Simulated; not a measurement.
A plane-wave DFT run (scalar-relativistic PAW potentials unless the input names others): input and command.

```yaml
crystal:
  lattice:
    - [0.0, 4.131930826, 4.131930826]
    - [4.131930826, 0.0, 4.131930826]
    - [4.131930826, 4.131930826, 0.0]
  atoms:
    - { symbol: Cd, position: [0.0, 0.0, 0.0] }
    - { symbol: Te, position: [0.75, 0.75, 0.75] }
    - { symbol: Se, position: [0.3726896529, 0.8819310412, 0.3726896529] }
    - { symbol: Se, position: [0.3726896529, 0.3726896529, 0.8819310412] }
    - { symbol: Se, position: [0.3726896529, 0.3726896529, 0.3726896529] }
    - { symbol: Se, position: [0.8819310412, 0.3726896529, 0.3726896529] }
basis:
  ecutwfc: 420
kpoints:
  mp_grid: { grid: [8, 8, 8] }
hamiltonian:
  xc: gga
scf:
  occupations: { method: gaussian, width: 0.1 }
  max_iter: 50
output:
  forces: true
  eigenvalues: true
  stress: true
```

```bash
dft run input.yaml --threads 1 --pin off --max-ram 2560MiB --backend cpu --events-out ev --progress --plain --runs-dir out
```

Problem. What will the program do with this input?

Solution. The program refuses it, because of an unknown functional (hamiltonian.xc: "pbe" → "gga"). With the sound run's settings it is accepted.

Abridged log:
```
Error: YAML parse error: error: line 18 column 7: hamiltonian.xc: unknown variant `gga`, expected one of `lda`, `lda-pw`, `pw92`, `pbe`, `pbesol`, `rpbe`, `revpbe`, `blyp`, `pbe0`, `revpbe0`, `b3lyp`, `b3lyp5`, `hse06`, `wpbeh`, `hiss`, `lc_wpbe`, `cam_b3lyp`, `hf`, `r2scan`, `r2scanh`, `r2scan0`, `r2scan50`
  --> <input>:18:7
   |
16 |   mp_grid: { grid: [8, 8, 8] }
17 | hamiltonian:
18 |   xc: gga
   |       ^ hamiltonian.xc: unknown variant `gga`, expected one of `lda`, `lda-pw`, `pw92`, `pbe`, `pbesol`, `rpbe`, `revpbe`, `blyp`, `pbe0`, `revpbe0`, `b3lyp`, `b3lyp5`, `hse06`, `wpbeh`, `hiss`, `lc_wpbe`, `cam_b3lyp`, `hf`, `r2scan`, `r2scanh`, `r2scan0`, `r2scan50`
19 | scf:
20 |   occupations: { method: gaussian, width: 0.1 }
   |
```